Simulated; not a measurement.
According to PBE in a plane-wave PAW code, InAs in the rock salt structure (Fm-3m) relaxes to a = 5.750 Å. As has 6 nearest neighbours from 2.88 Å (octahedral); In has 6 nearest neighbours from 2.88 Å (octahedral). Its formation energy from the elements is -3.9 kJ/mol-atom, with no fitted shifts.

Electronic character: metallic (no gap).

The bulk modulus is 60.6 GPa.

The cell is a constructed one: a structure type filled with these elements; the Crystallography Open Database copy checked does not list it. It is not the phase usual at ambient conditions (space group No. 216). The PBE relaxation kept the symmetry of its start; whether a distortion lowers the energy is not shown. The volume moved by 17 % from the start of the relaxation. The references are the lowest solids computed at this level, not always the standard phases. Scalar-relativistic: spin–orbit coupling is off unless named, which matters more the heavier the elements.

Potentials: the later of the program's two PAW sets.
